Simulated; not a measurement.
**Sr2CuO3: one input, then a changed one**

The cell is the one relaxed in the Materials Project (mp-5456), not relaxed further here; entries there can be hypothetical.

First run: DFT, PBEsol, PAW with the program's default frozen-core files, scalar-relativistic.

Command: `dft run input.yaml --threads 2 --pin off --max-ram 6144MiB --backend cpu --events-out ev --progress --plain --runs-dir out` The run took about 63 s on 2 threads of a shared machine.

```yaml
crystal:
  lattice:
    - [-1.7583332243, 1.9639803136, 6.3079581741]
    - [1.7583332243, -1.9639803136, 6.3079581741]
    - [1.7583332243, 1.9639803136, -6.3079581741]
  atoms:
    - { symbol: Sr, position: [0.14692638, 0.64692638, 0.5] }
    - { symbol: Sr, position: [0.85307362, 0.35307362, 0.5] }
    - { symbol: Cu, position: [0.5, 0.0, 0.5] }
    - { symbol: O, position: [0.0, 0.0, 0.0] }
    - { symbol: O, position: [0.34582371, 0.84582371, 0.5] }
    - { symbol: O, position: [0.65417629, 0.15417629, 0.5] }
kpoints:
  mp_grid: { grid: [12, 12, 12] }
  band_path:
    path:
      - [0.0, 0.0, 0.0]
      - [0.5, 0.5, -0.5]
      - [0.2694251671, 0.7305748329, -0.2694251671]
      - [-0.2694251671, 0.2694251671, 0.2694251671]
      - [0.0, 0.0, 0.0]
      - [0.2742346448, -0.2742346448, 0.2742346448]
      - [0.7257653552, 0.2742346448, -0.2742346448]
      - [0.5, 0.5, -0.5]
      - [0.0, 0.0, 0.0]
    npoints: 14
scf:
  occupations: { method: fermi_dirac, width: 0.05 }
hamiltonian:
  xc: pbesol
  pseudopotentials: { kind: paw }
output:
  forces: true
  stress: true
  eigenvalues: true
  efg: { contact_densities: true }
  populations: true
  bader: true
  dos: { projected: true, de: 0.2, e_range: [-14, 8] }
  write_density: true
  write_potential: true
  elf: true
  volumetric_format: npy
```

Result: converged; pressure -2.51 GPa; largest force 0.064 eV/Å; 10 SCF iterations.

The input is then changed:

```diff
@@ -27,4 +27,6 @@
 scf:
   occupations: { method: fermi_dirac, width: 0.05 }
+  mixing: { preconditioner: ldos }
+  eigensolver: { kind: davidson }
 hamiltonian:
   xc: pbesol
@@ -36,6 +38,4 @@
   efg: { contact_densities: true }
   populations: true
-  bader: true
-  dos: { projected: true, de: 0.2, e_range: [-14, 8] }
   write_density: true
   write_potential: true
```

What does the second run give?

It converged; energy at zero smearing 0.0 meV/atom from the first run; pressure -2.51 GPa; largest force 0.065 eV/Å; 8 SCF iterations.

The results part of its log:

```
the search or the solves at the SCF's close seem to have found levels that the self-consistency loop had missed (the run counts 1). By its estimate they hold under 1e-12 electrons; where the run keeps them, the occupations were computed again with them
SCF 1 converged in 8 iterations: F = -15261.010812 eV  dr2 = 4.71e-8
  Residual-converged pass: ⟨swp⟩=8.0  Hψ=55855  notcnv=0  max |occ|·‖R‖ = 9.9e-9 eV (tolerance 1.0e-8 eV)  dr2=4.77e-8  dr2_onsite=5.33e-9  max |Δocc| = 2.9e-9
  greatest PAW one-centre occupation: 1.000 electrons in one spin orbital (limit 2), on the Cu atom at site 2 (counted from 0), in its partial waves of l = 0
NSCF: frozen V_eff on 113 k-points
SCF converged after 8 iterations
Free energy (F): -15261.010812 eV
Harris-Foulkes:  -15261.010812 eV  (|F-HF|=2.37e-8)
Internal energy: -15261.000450 eV  (E = F + TS)
E sigma→0 (E₀):  -15261.005631 eV
Entropy (-TS):   -0.010363 eV (-1.727 meV/atom)
Fermi energy:    10.203933 eV
--- Per-component energies (eV) ---
  E_band       = -578.221653
  E_kinetic    = 1314.787597
  E_local      = -8089.190669  (includes V_loc(G=0)·N_el)
  E_nonlocal   = 941.523276
  E_hartree    = 3304.604040
  E_xc         = -653.590555
  E_vxc        = -722.515524  (∫ρ·V_xc dr)
  E_paw        = -7367.911600  (= ΣΔE_a)
  E_vpaw       = -632.031999  (= ΣTr[D̂ρ^β])
  E_aug_tail   = 0.007625  (compensation charges beyond the density's cutoff)
  E_ewald      = -4711.810923
  E_core_change = 0.580761  (= ΣΔE_core)
  E_smearing   = -0.010363  (= −TS)
  E_closure    = -0.000000  (closes the sum)
  Σ components = -15261.010812   (vs F -15261.010812, Δ=0.00e0)
--- Forces (eV/Å), atoms counted from 1 ---
  atom   1  Sr     0.00000000     0.00000000    -0.06453304
  atom   2  Sr     0.00000000     0.00000000     0.06453304
  atom   3  Cu     0.00000000     0.00000000    -0.00000000
  atom   4  O      0.00000000     0.00000000    -0.00000000
  atom   5  O      0.00000000     0.00000000     0.02420260
  atom   6  O      0.00000000     0.00000000    -0.02420260
  max |Σ_I F_I| component: 1.73e-17 eV/Å
--- Stress (GPa, compression-positive) ---
       -2.118509       0.000000       0.000000
        0.000000      -2.265090       0.000000
        0.000000       0.000000      -3.152386
  P = ⅓ Tr σ = -2.5120 GPa (-25.120 kbar)
--- PAW observables at the nuclei: V_zz in 10²¹ V/m², potentials from the cell's mean, atoms counted from 1 ---
  atom   1  Sr V_zz =    -1.507152   η = 0.2781   by run symmetry: allowed
            electrostatic potential = -5512.082869 V   contact ρ = 400382.280747 e/Å³
  atom   2  Sr V_zz =    -1.507152   η = 0.2781   by run symmetry: allowed
            electrostatic potential = -5512.082869 V   contact ρ = 400382.280747 e/Å³
  atom   3  Cu V_zz =    +2.205598   η = 0.5152   by run symmetry: allowed
            electrostatic potential = -3755.966438 V   contact ρ = 147251.946210 e/Å³
  atom   4  O  V_zz =   +12.622644   η = 0.4574   by run symmetry: allowed
            electrostatic potential = -625.057778 V   contact ρ = 2144.672982 e/Å³
  atom   5  O  V_zz =    +7.083995   η = 0.3176   by run symmetry: allowed
            electrostatic potential = -625.341993 V   contact ρ = 2143.988582 e/Å³
  atom   6  O  V_zz =    +7.083995   η = 0.3176   by run symmetry: allowed
            electrostatic potential = -625.341993 V   contact ρ = 2143.988582 e/Å³
--- Band table (eV; the first three rows and the last of 280) ---
  k-point 0: bands = ["-102.4687", "-60.0685", "-60.0655", "-59.8310", "-23.5392", "-23.4393", "-8.2635", "-7.3354", "-7.1165", "-5.6375", "-5.4681", "-5.3596", "-5.2666", "-5.1851", "-5.0027", "5.2820", "5.6847", "6.1786", "6.5623", "6.7452", "6.8657", "7.0981", "7.2795", "8.0677", "8.2422", "8.4414", "8.6178", "8.6670", "8.8148", "11.6948", "13.2087", "13.8721", "15.6192", "15.6877", "16.1109"]
  k-point 1: bands = ["-102.4687", "-60.0685", "-60.0655", "-59.8311", "-23.5305", "-23.4360", "-8.2411", "-7.4244", "-7.2247", "-5.5962", "-5.4666", "-5.3560", "-5.2037", "-5.1297", "-4.9875", "5.2195", "5.5094", "5.9938", "6.6469", "6.6821", "6.7240", "6.9818", "7.4815", "8.0299", "8.1408", "8.2648", "8.5443", "8.7271", "9.0240", "11.9415", "13.4513", "14.1673", "15.6670", "15.8425", "16.2819"]
  k-point 2: bands = ["-102.4687", "-60.0684", "-60.0655", "-59.8312", "-23.5067", "-23.4271", "-8.1930", "-7.5638", "-7.4049", "-5.6424", "-5.5480", "-5.3469", "-5.0368", "-4.9821", "-4.9668", "4.8909", "5.3244", "5.6907", "6.3975", "6.5427", "6.7424", "6.9954", "7.3590", "7.9433", "8.1702", "8.2953", "8.3954", "8.5912", "9.6000", "12.5170", "14.0328", "14.7401", "15.6120", "16.0878", "16.4012"]
  k-point 279: bands = ["-102.4687", "-60.0684", "-60.0655", "-59.8310", "-23.5165", "-23.4626", "-8.3991", "-7.2258", "-6.8575", "-5.6684", "-5.5468", "-5.4352", "-5.4089", "-5.2147", "-4.9076", "5.3022", "5.7239", "6.5259", "6.5370", "6.7272", "6.8441", "7.1272", "7.2798", "7.4426", "8.0772", "8.1842", "8.6649", "8.8374", "8.9531", "12.3701", "13.8489", "13.9130", "15.0296", "15.2506", "15.6014"]
--- Löwdin populations: 6 sites ---
  site symbol       q [e]
     0     Sr      8.3399
     1     Sr      8.3399
     2     Cu     18.1034
     3      O      7.1147
     4      O      7.1827
     5      O      7.1827
  spilling = 0.012927 (of n_electrons = 57.000000)
```
